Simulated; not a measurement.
# Property card for TeW

TeW:
```yaml
crystal:
  lattice:
    - [8.90277, 0.00000, 0.00000]
    - [-4.45139, 7.71003, 0.00000]
    - [0.00000, 0.00000, 4.51816]
  atoms:
    - { symbol: W, position: [0.19550, 0.05460, 0.25000] }
    - { symbol: Te, position: [0.29754, 0.41330, 0.25000] }
    - { symbol: W, position: [0.94540, 0.14090, 0.25000] }
    - { symbol: Te, position: [0.58670, 0.88424, 0.25000] }
    - { symbol: W, position: [0.85910, 0.80450, 0.25000] }
    - { symbol: Te, position: [0.11576, 0.70246, 0.25000] }
    - { symbol: W, position: [0.80450, 0.94540, 0.75000] }
    - { symbol: Te, position: [0.70246, 0.58670, 0.75000] }
    - { symbol: W, position: [0.05460, 0.85910, 0.75000] }
    - { symbol: Te, position: [0.41330, 0.11576, 0.75000] }
    - { symbol: W, position: [0.14090, 0.19550, 0.75000] }
    - { symbol: Te, position: [0.88424, 0.29754, 0.75000] }
```

Space group P6_3/m (No. 176); conventional cell a = b = 8.9028 Å, c = 4.5182 Å, α = β = 90.00°, γ = 120.00°.

Method: plane-wave PAW PBE+D3(BJ). The cell and atoms are relaxed at this level. Other levels are named where they apply.

### Cell and energy

| Item | Result |
|---|---|
| Volume per atom | 25.84 Å³ |
| Density | 10.01 g/cm³ |
| Formation energy from the elements (no fitted shifts) | 0.055 eV/atom |

### Electronic structure

| Quantity | Result |
|---|---|
| Electronic character | metallic (no gap) |
| Density of states at the Fermi level | 0.65 states/eV per atom (mean over ±0.08 eV) |

### Mechanics

| Quantity | Result |
|---|---|
| Bulk modulus (Birch–Murnaghan fit) | 33.3 GPa |
| Pressure derivative B′ | 9.6 |

The start of the workflow was typed in or built on a structure type; neither database checked (COD, Materials Project) lists it. Whether it is the stable phase at ambient conditions was not checked. The cell was relaxed with PBE+D3(BJ) under the symmetry of its start; its stability against distortions is not shown here. The run is not spin-polarised. The references are the lowest solids computed at this level, not always the standard phases. Scalar-relativistic: spin–orbit coupling is off unless named, which matters more the heavier the elements.

Potentials: the earlier of the program's two PAW sets.
